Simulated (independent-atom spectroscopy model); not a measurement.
X-ray fluorescence of SrFe₂AsP

Material: SrFe₂AsP, density 5.791 g/cm³ (from a DFT-relaxed cell). Calculated with the Sherman equation for a thick sample under monochromatic light: primary fluorescence only, ideal detector. Only a fixed set of main lines is modelled (Kα, Kβ; from Sc Lℓ, Lη, Lα, Lβ1-4,6,15, Lγ1-3; from Gd Mα and Mβ, which are rough), and Siegbahn partners within 80 eV are merged at their weighted mean. Lines under 1 keV or 0.3 % are left out.

Conditions: 17.479 keV photons, incidence 45°, take-off 45° from the surface.

```csv
energy (keV),assignment,relative intensity,depth (μm)
6.400,"Fe Kα1,2",17.7,6.4
7.058,"Fe Kβ1,3",2.9,7.6
10.532,"As Kα1,2",45.2,8.8
11.724,"As Kβ1,3",7.8,10
14.142,"Sr Kα1,2",100.0,10
15.832,"Sr Kβ1,3",18.3,12
16.085,Sr Kβ2,2.4,12
```

The depth is the 1/e sampling depth of each line in this geometry.

No peak is listed for P: its lines are not excited, lie outside the range or fall under the cut.
